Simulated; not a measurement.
The relaxed structure here is a generated cell of Be: the first start was made by placing the elements on the sites of a structure type, and the end was not matched to a known phase here, so it may be hypothetical. Known forms of Be include space group No. 194.

One stationary structure of Be. Space group Fm-3m (No. 225), fcc (Cu type). Method: PBE (plane waves to 420 eV, PAW, scalar-relativistic).

Space group Fm-3m (No. 225); a = 3.1583 Å, b = 3.1583 Å, c = 3.1583 Å, α = 90.00°, β = 90.00°, γ = 90.00°

```tsv
atom	site	symmetry	x	y	z
Be	4a	m-3m	0.0000	0.0000	0.0000
```
(The calculation used a cell of 1 atom; values per cell refer to that cell.)

* **Volume per atom**: 7.88 Å³
* **Band gap**: zero (metallic)
* **Density of states at the Fermi level**: about 0.14 states/eV/atom (0.05 eV Fermi–Dirac broadening, 25×25×25 k-mesh)
* **Shortest distances**: Be–Be 2.23 Å
* **k-mesh**: 25×25×25

No spin polarisation in the result.

The run could not lose the symmetry of its start, so the end can be a saddle point.

It was reached from a disturbed copy of a P6/mmm (No. 191) cell, against which it lies -0.11 eV/atom.
